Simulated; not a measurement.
ReC (rock salt) was relaxed and computed twice (plane waves, PAW), once with PBE and once with PBEsol.

```
                                                         run 1                                     run 2
--------------------  ----------------------------------------  ----------------------------------------
cell                  a = b = c = 4.3467 Å, α = β = γ = 90.00°  a = b = c = 4.3110 Å, α = β = γ = 90.00°
ΔH_f (eV/atom)                                            0.92                                      0.85
B₀ by P(V) fit (GPa)                                       369                                       397
```

**Question.** Which run used which functional?

**Answer.** Run 1 is PBE, run 2 is PBEsol.

Typed or built starts, not in the databases checked: ReC, rock salt. Unstable at this level: ReC, rock salt with PBEsol. All cells were relaxed under the symmetry of their starts (and spin orders); stability against distortions was not tested throughout. Named crystals with no word on spin ran without spin polarisation. Scalar-relativistic: spin–orbit coupling is off unless named, which matters more the heavier the elements.

Potentials: the earlier of the program's two PAW sets. The files were generated under PBE; for other functionals the program regenerates the frozen cores, and for LDA and PBEsol the local potential too.

The program is a plane-wave DFT code.

Formation energies count from the lowest solids of the elements computed at the same level, not from gases.
